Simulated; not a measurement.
A starting guess for Ge2W:

```xyz
3
Lattice="4.4682 0.0000 0.0000 -2.2341 3.8696 0.0000 0.0000 0.0000 4.8380" Properties=species:S:1:pos:R:3 pbc="T T T"
W      0.0000     0.0000     0.0000
Ge     0.0000     2.5797     2.4190
Ge     2.2341     1.2899     2.4190
```

Q: What pressure does plane-wave PAW r²SCAN find here?

A: -16.3 GPa.

Q: Cell and atoms are relaxed under the start's symmetry. What changes?

A: The volume shrinks by 42.6 % and the energy changes by -2002 meV/atom; space group P6/mmm. Structure at the end of this first relaxation, on a coarse k-mesh:
```xyz
3
Lattice="4.5775 0.0000 0.0000 -2.2888 3.9642 0.0000 0.0000 0.0000 2.6447" Properties=species:S:1:pos:R:3 pbc="T T T"
W      0.0000     0.0000     0.0000
Ge     0.0000     2.6428     1.3224
Ge     2.2888     1.3214     1.3224
```

A made-up cell: these elements were put on the sites of a structure type; neither database checked (COD, Materials Project) lists it. COD files the formula under space group No. 139, so this cell is another polymorph or a model. Whether it is the stable phase at ambient conditions was not checked. The r²SCAN relaxation kept the symmetry of its start; whether a distortion lowers the energy is not shown. No spin polarisation was allowed. Spin–orbit coupling is left out wherever it is not named.

Potentials: the later of the program's two PAW sets.
